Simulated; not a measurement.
Input:

Input:
```yaml
crystal:
  lattice:
    - [0.0, 2.7459941103, 2.7459941103]
    - [2.7459941103, 0.0, 2.7459941103]
    - [2.7459941103, 2.7459941103, 0.0]
  atoms:
    - { symbol: Nd, position: [0.0, 0.0, 0.0] }
    - { symbol: H, position: [0.25, 0.25, 0.25] }
    - { symbol: H, position: [0.75, 0.75, 0.75] }
kpoints:
  mp_grid: { grid: [13, 13, 13] }
hamiltonian:
  xc: r2scan
  pseudopotentials: { kind: paw }
magnetization: { spin_polarized: true }
scf:
  occupations: { method: gaussian, width: 0.05 }
relax:
  f_tol: 0.01
  max_steps: 60
  cell: { stress_tol: 0.015 }
output: { eigenvalues: true, populations: true }
```

Output (shortened):

```
Nd: projections on atomic orbitals take those of the free atom [Kr 4d10] 4f4 5s2 5p6 5d0 6s2, of charge +0.00 (hamiltonian.pseudopotentials.projection_atoms) …
Pseudopotential: Nd, paw, valence charge 14
Pseudopotential: H, paw, valence charge 1
Functional definition: r2SCAN
Crystal: 3 atoms, lattice volume = 41.412 Å³
Basis set: ecut = 500 eV, 1067 PW (Γ), exchange–correlation on 120×120×120 points (64 copies of the dense FFT grid, shifted against one another)
Bands: 17, of which v1, the nominal top of the filled ones, is band 8 counted from 1 (7 counted from 0)
Symmetry: 48 space group operations
Space group: Fm-3m (ITA 225), of the structure as read, at distance tolerance 3.5e-5 Å
k-points: 84 of 2197
SCF iter   1: F=—  HF=-7377.523323 eV  |F-HF|=—  |Δ(HF+E_count)|=         —  Δρ=5.90e-2 (↑5.29e-2 ↓5.90e-2)  dr2=2.27e0  dr2_τ=9.58e-3  dr2_m=6.93e-1  M=3.402 μB ∫|m|=3.461 μB  β_m=1.00  ethr=3.10e-3  ⟨swp⟩=5.8  Hψ=12537  notcnv=0
Mixer restart at iter 1: flushing history
preconditioner: auto → Kerker (q_TF=auto, 2.328 Å⁻¹)
spin=Collinear: Kerker preconditioning applied to the charge; magnetization (m = ρ↑ − ρ↓) channel mixes plain (no charge-response kernel on spin).
SCF iter   2: F=—  HF=-7378.746004 eV  |F-HF|=—  |Δ(HF+E_count)|=    1.22e0  Δρ=2.82e-2 (↑2.78e-2 ↓2.82e-2)  dr2=1.16e0  dr2_τ=3.92e-3  dr2_m=2.71e-2  M=3.545 μB ∫|m|=3.609 μB  β_m=1.00  ethr=3.10e-3  ⟨swp⟩=2.0  Hψ=6779  notcnv=0  defer=282  κ⁻¹=1.0e0(r=1)
SCF iter   3: F=—  HF=-7379.219538 eV  |F-HF|=—  |Δ(HF+E_count)|=   4.74e-1  Δρ=1.62e-2 (↑1.47e-2 ↓1.62e-2)  dr2=4.10e-1  dr2_τ=1.70e-3  dr2_m=1.83e-3  M=3.607 μB ∫|m|=3.678 μB  β_m=1.00  ethr=3.10e-3  ⟨swp⟩=2.3  Hψ=5221  notcnv=0  defer=377  κ⁻¹=1.6e-1(r=2)
SCF iter   4: F=—  HF=-7379.419762 eV  |F-HF|=—  |Δ(HF+E_count)|=   2.00e-1  Δρ=5.69e-3 (↑5.04e-3 ↓5.69e-3)  dr2=4.62e-2  dr2_τ=4.19e-4  dr2_m=4.53e-4  M=3.651 μB ∫|m|=3.720 μB  β_m=1.00  ethr=2.56e-3  ⟨swp⟩=2.4  Hψ=5245  notcnv=0  defer=372  κ⁻¹=2.2e-2(r=3)
SCF iter   5: F=—  HF=-7379.440671 eV  |F-HF|=—  |Δ(HF+E_count)|=   2.09e-2  Δρ=3.70e-3 (↑3.68e-3 ↓3.70e-3)  dr2=1.87e-2  dr2_τ=1.95e-4  dr2_m=4.94e-5  M=3.657 μB ∫|m|=3.720 μB  β_m=1.00  ethr=2.89e-4  ⟨swp⟩=3.0  Hψ=5833  notcnv=0  defer=369  κ⁻¹=2.5e-3(r=4)
SCF iter   6: F=—  HF=-7379.467231 eV  |F-HF|=—  |Δ(HF+E_count)|=   2.66e-2  Δρ=1.85e-3 (↑1.85e-3 ↓1.39e-3)  dr2=3.85e-3  dr2_τ=3.39e-5  dr2_m=3.12e-4  M=3.672 μB ∫|m|=3.732 μB  β_m=1.00  ethr=1.17e-4  ⟨swp⟩=2.9  Hψ=5221  notcnv=0  defer=369  κ⁻¹=2.5e-4(r=5)
SCF iter   7: F=—  HF=-7379.470561 eV  |F-HF|=—  |Δ(HF+E_count)|=   3.33e-3  Δρ=8.84e-4 (↑8.33e-4 ↓8.84e-4)  dr2=1.42e-3  dr2_τ=1.16e-5  dr2_m=2.88e-5  M=3.687 μB ∫|m|=3.752 μB  β_m=1.00  ethr=2.40e-5  ⟨swp⟩=2.1  Hψ=5690  notcnv=0  defer=364  κ⁻¹=8.1e-5(r=6)
SCF iter   8: F=—  HF=-7379.470129 eV  |F-HF|=—  |Δ(HF+E_count)|=   4.32e-4  Δρ=8.38e-4 (↑8.38e-4 ↓7.35e-4)  dr2=8.04e-4  dr2_τ=1.12e-5  dr2_m=8.71e-6  M=3.692 μB ∫|m|=3.758 μB  β_m=1.00  ethr=8.88e-6  ⟨swp⟩=2.3  Hψ=4858  notcnv=0  defer=365  κ⁻¹=3.0e-5(r=7)
Mixer restart at iter 13: flushing history
Mixer restart at iter 14: flushing history
Mixer restart at iter 15: flushing history
SCF iter  23: F=-7379.470691 eV  HF=-7379.470691 eV  |F-HF|=1.34e-8  |Δ(HF+E_count)|=   1.15e-8  Δρ=5.64e-6 (↑5.64e-6 ↓7.99e-7)  dr2=1.40e-8  dr2_τ=4.21e-11  dr2_m=3.23e-9  M=3.689 μB ∫|m|=3.754 μB  ethr=6.86e-11  ⟨swp⟩=7.1  Hψ=12278  notcnv=0
SCF 1 converged in 23 iterations: F = -7379.470691 eV  dr2 = 1.40e-8
relax step   1: F+E_penalty+E_count = -7379.47069124 eV  Δ(F+E_penalty+E_count) = +0.000e0 eV  max|allowed force component| = 0.0 eV/Å  Δτ_max = 0.0000 Å  P = -0.010 GPa  Ω = 41.412 Å³  (23 SCF iters, dr2 threshold 1.00e-7 eV, accepted)
Crystal: 3 atoms, lattice volume = 41.412 Å³
Starting moments: …; this step starts from the density that it was given
iter 1 solved again at ethr=1.51e-8 eV; its pass at ethr=3.10e-3 eV (dr2=2.41e-6 eV) is discarded
SCF iter   1: F=—  HF=-7379.470692 eV  |F-HF|=—  |Δ(HF+E_count)|=         —  Δρ=2.37e-6 (↑2.37e-6 ↓9.11e-7)  dr2=2.89e-9  dr2_τ=3.38e-11  dr2_m=7.27e-10  M=3.689 μB ∫|m|=3.754 μB  β_m=1.00  ethr=1.51e-8  ⟨swp⟩=3.2  Hψ=21181  notcnv=0
preconditioner: auto → Kerker (q_TF=auto, 2.328 Å⁻¹)
spin=Collinear: Kerker preconditioning applied to the charge; magnetization (m = ρ↑ − ρ↓) channel mixes plain (no charge-response kernel on spin).
SCF iter   2: F=—  HF=-7379.470691 eV  |F-HF|=—  |Δ(HF+E_count)|=   3.71e-7  Δρ=7.32e-7 (↑6.75e-7 ↓7.32e-7)  dr2=1.04e-9  dr2_τ=1.73e-11  dr2_m=9.55e-12  M=3.689 μB ∫|m|=3.754 μB  β_m=1.00  ethr=1.81e-11  ⟨swp⟩=2.8  Hψ=4444  notcnv=0  κ⁻¹=1.0e0(r=1)
SCF iter   3: F=—  HF=-7379.470691 eV  |F-HF|=—  |Δ(HF+E_count)|=  3.47e-10  Δρ=4.54e-7 (↑3.90e-7 ↓4.54e-7)  dr2=4.12e-10  dr2_τ=2.03e-12  dr2_m=3.31e-12  M=3.689 μB ∫|m|=3.754 μB  β_m=1.00  ethr=6.51e-12  ⟨swp⟩=2.3  Hψ=3913  notcnv=0  κ⁻¹=8.1e-2(r=2)
SCF iter   4: F=—  HF=-7379.470691 eV  |F-HF|=—  |Δ(HF+E_count)|=  1.57e-10  Δρ=2.15e-7 (↑2.14e-7 ↓2.15e-7)  dr2=9.93e-11  dr2_τ=7.26e-13  dr2_m=1.15e-12  M=3.689 μB ∫|m|=3.754 μB  β_m=1.00  ethr=2.57e-12  ⟨swp⟩=2.1  Hψ=4113  notcnv=0  κ⁻¹=1.4e-2(r=3)
SCF iter   5: F=—  HF=-7379.470691 eV  |F-HF|=—  |Δ(HF+E_count)|=  9.09e-12  Δρ=1.44e-7 (↑1.02e-7 ↓1.44e-7)  dr2=3.14e-11  dr2_τ=2.39e-13  dr2_m=4.52e-13  M=3.689 μB ∫|m|=3.754 μB  β_m=1.00  ethr=1.00e-12  ⟨swp⟩=2.0  Hψ=3452  notcnv=0  κ⁻¹=4.3e-3(r=4)
SCF iter   6: F=—  HF=-7379.470691 eV  |F-HF|=—  |Δ(HF+E_count)|=  1.82e-12  Δρ=5.59e-8 (↑5.59e-8 ↓4.61e-8)  dr2=2.84e-12  dr2_τ=3.07e-14  dr2_m=1.34e-13  M=3.689 μB ∫|m|=3.754 μB  β_m=1.00  ethr=1.00e-12  ⟨swp⟩=2.0  Hψ=3286  notcnv=0  κ⁻¹=4.8e-4(r=5)
SCF iter   7: F=—  HF=-7379.470691 eV  |F-HF|=—  |Δ(HF+E_count)|=  8.19e-12  Δρ=4.02e-8 (↑4.02e-8 ↓3.45e-8)  dr2=1.26e-12  dr2_τ=2.18e-14  dr2_m=7.16e-14  M=3.689 μB ∫|m|=3.754 μB  β_m=1.00  ethr=1.00e-12  ⟨swp⟩=1.0  Hψ=2856  notcnv=0  κ⁻¹=1.1e-4(r=6)
SCF iter   8: F=—  HF=-7379.470691 eV  |F-HF|=—  |Δ(HF+E_count)|=  6.37e-12  Δρ=1.56e-8 (↑1.56e-8 ↓1.08e-8)  dr2=1.80e-13  dr2_τ=2.00e-15  dr2_m=2.94e-14  M=3.689 μB ∫|m|=3.754 μB  β_m=1.00  ethr=1.00e-12  ⟨swp⟩=1.0  Hψ=2856  notcnv=0  κ⁻¹=1.7e-5(r=7)
SCF iter   9: F=-7379.470691 eV  HF=-7379.470691 eV  |F-HF|=2.73e-12  |Δ(HF+E_count)|=  4.55e-12  Δρ=1.65e-8 (↑1.65e-8 ↓7.02e-9)  dr2=1.64e-13  dr2_τ=1.02e-15  dr2_m=2.50e-14  M=3.689 μB ∫|m|=3.754 μB  ethr=1.00e-12  ⟨swp⟩=4.1  Hψ=9549  notcnv=0
SCF 2 converged in 9 iterations: F = -7379.470691 eV  dr2 = 1.64e-13
relax step   2: F+E_penalty+E_count = -7379.47069125 eV  Δ(F+E_penalty+E_count) = -1.166e-8 eV  max|allowed force component| = 0.0 eV/Å  Δτ_max = 0.0000 Å  P = -0.009 GPa  Ω = 41.412 Å³  stress off target by 9.09e-3 GPa  SCF on the basis re-selected at this …
basis re-selected at this cell: Δ(F+E_penalty+E_count) = -1.166e-8 eV, ΔP = +0.001 GPa vs the last step
the relaxation is at rest under the 48 symmetry operations that the run kept from its start: a minimum is not shown …
the relaxation's final electronic state is not compared with the one that a single-point calculation of its input finds at the relaxed geometry …
SCF converged after 9 iterations
Stability not checked (another_mixer)
Magnetization: 3.6889 μB (9.8444 up, 6.1556 down)
Absolute magnetization: 3.7535 μB (∫|ρ↑−ρ↓|, with the PAW one-centre terms)
Spin contamination: 0.0055 ħ² per cell (⟨S²⟩ above its minimum at these occupations)
Per-site moments (μB) at R_I (Å): [(3.13771576678334, 0.9809665214919271), (0.00714364209706692, 0.9809665214919271), (0.007143642097066899, 0.9809665214919271)]
Free energy (F): -7379.470691 eV
Harris-Foulkes:  -7379.470691 eV  (|F-HF|=2.73e-12)
Internal energy: -7379.469401 eV  (E = F + TS)
E sigma→0 (E₀):  -7379.470046 eV
Entropy (-TS):   -0.001290 eV (-0.430 meV/atom)
Fermi energy:    10.213586 eV
--- Per-component energies (eV) ---
  E_band       = -50.528294
  E_kinetic    = 385.890163
  E_local      = -820.311956  (includes V_loc(G=0)·N_el)
  E_nonlocal   = 50.919656
  E_hartree    = 317.425295
  E_xc         = -236.396604
  E_vxc        = -296.115175  (∫ρ·V_xc dr)
  E_paw        = -5825.304793  (= ΣΔE_a)
  E_vpaw       = -20.769867  (= ΣTr[D̂ρ^β])
  E_aug_tail   = -0.000914  (compensation charges beyond the density's cutoff)
  E_vtau       = 15.009222  (kinetic-family band-sum trace: ∫τ·v_τ [+ j·A + Jᵃ·Aᵃ] dr)
  E_ewald      = -1251.831317
  E_core_change = 0.141069  (= ΣΔE_core)
  E_smearing   = -0.001290  (= −TS)
  E_closure    = 0.000000  (closes the sum)
  Σ components = -7379.470691   (vs F -7379.470691, Δ=0.00e0)
  [band-id]    e_kinetic+e_local+e_nonlocal+2·e_hartree+e_vxc+e_vpaw+e_augmentation_tail+e_vtau = -50.528281   (vs E_band -50.528294, Δ=1.31e-5)
--- Forces (eV/Å), atoms counted from 1 ---
  atom   1  Nd     0.00000000     0.00000000     0.00000000
  atom   2  H      0.00000000     0.00000000     0.00000000
  atom   3  H      0.00000000     0.00000000     0.00000000
  max |Σ_I F_I| component: 1.08e-19 eV/Å
--- Stress (GPa, compression-positive) ---
       -0.009092       0.000000       0.000000
        0.000000      -0.009092       0.000000
        0.000000       0.000000      -0.009092
  P = ⅓ Tr σ = -0.0091 GPa (-0.091 kbar)
--- Band table (eV; the first three rows and the last of 168) ---
  k-point 0 ↑: bands = ["-28.7319", "-9.0969", "-9.0969", "-9.0969", "2.8138", "7.8196", "8.5406", "8.5406", "8.5406", "10.4792", "10.4792", "10.4792", "11.4201", "11.4201", "11.4201", "12.7593", "13.8758"]
  k-point 1 ↑: bands = ["-28.7277", "-9.1465", "-9.1022", "-9.1022", "2.9481", "7.5962", "8.5265", "8.5265", "8.5409", "10.4638", "10.4844", "10.4844", "11.4962", "11.5018", "11.5018", "13.0668", "13.7993"]
  k-point 2 ↑: bands = ["-28.7161", "-9.2808", "-9.1167", "-9.1167", "3.3168", "7.1249", "8.4914", "8.4914", "8.5419", "10.4213", "10.5006", "10.5006", "11.5825", "11.6896", "11.6896", "13.6682", "13.6682"]
  k-point 83 ↓: bands = ["-26.9663", "-8.4341", "-8.3504", "-8.0755", "6.0477", "6.2565", "10.3466", "12.3081", "12.3655", "12.4240", "12.4345", "12.5024", "13.1150", "13.1303", "14.2530", "16.2640", "17.2836"]
--- Relaxed structure (1 steps of the walk, 1 accepted, 1 SCFs on fresh bases) ---
  F+E_penalty+E_count = -7379.47069125 eV   max|allowed force component| = 0.0 eV/Å   (the final SCF, on the basis selected at the relaxed cell)
  cell:  # Å, volume = 41.4122 Å³
    - [0.0, 2.7459941103, 2.7459941103]
    - [2.7459941103, 0.0, 2.7459941103]
    - [2.7459941103, 2.7459941103, 0.0]
  atoms:
    - { symbol: Nd, position: [0.0, 0.0, 0.0] }
    - { symbol: H, position: [0.24999999999999997, 0.24999999999999997, 0.24999999999999997] }
    - { symbol: H, position: [0.7499999999999999, 0.7499999999999999, 0.7499999999999999] }
--- Löwdin populations: 3 sites ---
  site symbol       q [e]    m [muB]
     0     Nd     13.7026     3.7217
     1      H      1.1328    -0.0278
     2      H      1.1328    -0.0278
  spilling = 0.001993 (of n_electrons = 16.000000)
```

Cost: about 40 core-seconds (a rough figure) on shared cores.

The workflow started from a Materials Project entry (that database holds measured and hypothetical structures alike); the Crystallography Open Database files this formula in space group No. 225, but the cells were not matched. Whether it is the stable phase at ambient conditions was not checked. The cell was relaxed with r²SCAN under the symmetry of its start; its stability against distortions is not shown here. The run shown started spin-polarised, from site moments left out of the input above, and ended ferromagnetic; the last run of the workflow is ferromagnetic, chosen from 3 collinear starts compared on coarse meshes (ties went to the first, and starts can fall back to one state), not a proven ground state. The 4f shell is in the valence, and the state reached may lie above the lowest one. No Hubbard U is applied. Scalar-relativistic: spin–orbit coupling is off unless named, which matters more the heavier the elements.

Potentials: the later of the program's two PAW sets.

The program is a plane-wave DFT code.
